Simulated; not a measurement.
A starting guess for Rh:

```xyz
1
Lattice="0.0000 1.9000 1.9000 1.9000 0.0000 1.9000 1.9000 1.9000 0.0000" Properties=species:S:1:pos:R:3 pbc="T T T"
Rh     0.0000     0.0000     0.0000
```

Question: What pressure does DFT-PBE+D3(BJ) with PAW potentials find here?

Answer: -1.4 GPa.

Question: Cell and atoms are relaxed under the start's symmetry. What changes?

Answer: The volume shrinks by 0.5 % and the energy changes by 0 meV/atom; space group Fm-3m. Structure at the end of this first relaxation, on a 15×15×15 k-mesh:
```xyz
1
Lattice="0.0000 1.8967 1.8967 1.8967 0.0000 1.8967 1.8967 1.8967 0.0000" Properties=species:S:1:pos:R:3 pbc="T T T"
Rh     0.0000     0.0000     0.0000
```

The PBE+D3(BJ) relaxation kept the symmetry of its start. The run is not spin-polarised. The pairwise dispersion correction was not fitted to metals.

Potentials: the earlier of the program's two PAW sets.
